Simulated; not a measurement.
## Two-dimensional Ge, first-principles data

Ge:
```
Ge
1.0
    5.65140     0.00000     0.00000
    0.00000     5.65140     0.00000
    0.00000     0.00000    31.00000
Ge
6
Direct
  0.00000   0.00000   0.50000
  0.50000   0.50000   0.50000
  0.15590   0.65590   0.54188
  0.84410   0.34410   0.54188
  0.65590   0.84410   0.45812
  0.34410   0.15590   0.45812
```
The layer is periodic in x and y and isolated along z.

Method: the unnamed program at the PBE level (PAW). Lattice and atoms are relaxed at this level; other levels are named.

Structure:

- In-plane lattice = a = 5.651 Å
- Distance between the outermost nuclei = 2.60 Å

Electronic structure:

- Electronic character = metallic
- Work function = 4.56 eV
- Gap with spin–orbit coupling = none

Space group P-42_1m (buckled pentagonal (penta-graphene)-type). The layer was typed in or built on a layer type; whether it exists free-standing was not checked. Symmetry was held in the PBE relaxation; its stability against distortions is not shown here. Spin–orbit coupling is left out wherever it is not named.

Potentials: the later of the program's two PAW sets.
